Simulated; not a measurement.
Ti₂N:
```cif
data_N4Ti8
_chemical_formula_sum 'Ti8 N4'
_space_group_name_H-M_alt 'I41/amd :1'
_space_group_IT_number 141
_space_group_name_Hall 'I 4bw 2bw -1bw'
_cell_length_a 4.14638
_cell_length_b 4.14638
_cell_length_c 8.87423
_cell_angle_alpha 90.000
_cell_angle_beta 90.000
_cell_angle_gamma 90.000
loop_
_atom_site_label
_atom_site_type_symbol
_atom_site_symmetry_multiplicity
_atom_site_Wyckoff_symbol
_atom_site_fract_x
_atom_site_fract_y
_atom_site_fract_z
_atom_site_occupancy
Ti1 Ti 8 e 0.00000 0.00000 0.26903 1
N1 N 4 b 0.00000 0.00000 0.50000 1
```
(The calculation used a cell of 6 atoms; values per cell refer to that cell.)

Relaxed at zero pressure with PBE (plane waves, PAW).

**Question.** The volume is lowered by 9 % and shape and atoms relax at that volume. What pressure results, and how do the axes share the change?

**Answer.** 20.2 GPa; a -2.5 %, b -2.5 %, c -4.2 %; the energy rises by 67 meV/atom.

**Question.** Give the new structure.

**Answer.** 
Space group I4₁/amd, origin choice 1 (No. 141); a = b = 4.0411 Å, c = 8.5018 Å, α = β = γ = 90.00°

```csv
atom,site,symmetry,x,y,z
Ti,8e,2mm.,0.0000,0.0000,0.2638
N,4b,-4m2,0.0000,0.0000,0.5000
```

The phase is kept; no other phase was compared at this pressure.

Space group I4_1/amd (anti-anatase). The workflow started from an entry of the Crystallography Open Database (COD), which files this formula under 2 space groups. Its standing as an ambient phase is unchecked. The PBE relaxation kept the symmetry of its start; whether a distortion lowers the energy is not shown. The run is not spin-polarised.

Potentials: the later of the program's two PAW sets.
